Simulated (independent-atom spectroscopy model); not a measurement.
**X-ray reflectivity of GaP / B₄C / BaTiO₃ / SrTiO₃**

Calculated: specular X-ray reflectivity by Parratt recursion with Névot-Croce roughness and Henke factors; no beam divergence or background; θ is the grazing angle of incidence, not 2θ. Photon energy 8047.8 eV; layers from the top.

```
 layer  density (g/cm³)  thickness (nm)  roughness of its top (nm)
   GaP             3.77            21.6                       0.87
   B₄C             2.17             2.7                       0.33
BaTiO₃             5.37             3.9                        0.2
SrTiO₃             5.12       substrate                       0.62
```

```tsv
θ (°)	log₁₀ R
0.08	-0.01
0.11	-0.01
0.14	-0.02
0.17	-0.02
0.2	-0.03
0.23	-0.04
0.26	-0.09
0.29	-1.86
0.32	-0.49
0.35	-1.38
0.38	-2.34
0.41	-1.48
0.44	-1.44
0.47	-1.73
0.5	-2.56
0.53	-3.12
0.56	-2.19
0.59	-2.01
0.62	-2.12
0.65	-2.53
0.68	-3.43
0.71	-2.98
0.74	-2.55
0.77	-2.46
0.8	-2.62
0.83	-3.04
0.86	-3.59
0.89	-3.25
0.92	-2.96
0.95	-2.92
0.98	-3.10
1.01	-3.49
1.04	-3.93
1.07	-3.69
1.1	-3.45
1.13	-3.42
1.16	-3.59
1.19	-3.96
1.22	-4.39
1.25	-4.23
```

The reflectivity stays below one half from 0.29° on. Away from its ends the grid shows 7 minima deeper than 0.02 in log₁₀ R, and log₁₀ R is -4.2 at 1.25°.
